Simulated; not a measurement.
Crystals of one structure type (CsCl type) and one family of elements, relaxed and computed with plane-wave PAW PBEsol.

```csv
crystal,V (Å³/atom),"highest Γ mode, no LO–TO term (cm⁻¹)"
AlNi,11.73,302
GaNi,11.86,213
AlPt,14.33,?
InPd,17.12,145
```

Problem. Fit a straight line to ln ω against ln V and predict the withheld value.

Solution. Least squares on the 3 shown rows: ln ω = -1.52 × ln V + (9.289), with a scatter of 14 %. For AlPt this gives 189. The run itself gave 224, further from the line than the scatter. Volume alone leaves out the atomic masses, which also set ω: AlNi and GaNi have nearly the same volume but very different frequencies.

Standing as an ambient phase not checked: GaNi, CsCl type; AlPt, CsCl type. Perhaps ordered models of mixed-site phases: AlPt, CsCl type. All cells were relaxed under the symmetry of their starts (and spin orders); stability against distortions was not tested throughout. Rows with no word on spin ran without spin polarisation. Scalar-relativistic: spin–orbit coupling is off unless named, which matters more the heavier the elements.

Potentials: the later of the program's two PAW sets.
